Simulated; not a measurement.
Each is relaxed and computed with r²SCAN (plane waves, PAW). Which is the only metal?
A. ZrCuSi, Pnma (Zr on 4c, Si on 4c, Cu on 4c)
B. SiO2, rutile
C. Cu2SiSe3, Cc (Pearson symbol mS24)
D. K2NaCuF6, Fm-3m (K on 8c, Na on 4b, Cu on 4a, F on 24e)

A, ZrCuSi, Pnma (Zr on 4c, Si on 4c, Cu on 4c). ZrCuSi: metal; Cu2SiSe3: gap 0.68 eV (direct); K2NaCuF6: gap 2.03 eV; SiO2: gap 6.51 eV (direct). Spin orders computed, not proven ground states: K2NaCuF6, Fm-3m (K on 8c, Na on 4b, Cu on 4a, F on 24e) ferromagnetic. Not the usual ambient phase: SiO2, rutile. Standing as an ambient phase not checked: ZrCuSi, Pnma (Zr on 4c, Si on 4c, Cu on 4c); Cu2SiSe3, Cc (Pearson symbol mS24); K2NaCuF6, Fm-3m (K on 8c, Na on 4b, Cu on 4a, F on 24e). Perhaps ordered models of mixed-site phases: Cu2SiSe3, Cc (Pearson symbol mS24). All cells were relaxed under the symmetry of their starts (and spin orders); stability against distortions was not tested throughout. Rows with no word on spin ran without spin polarisation. No Hubbard U is applied. Scalar-relativistic: spin–orbit coupling is off unless named, which matters more the heavier the elements.

Potentials: the later of the program's two PAW sets.
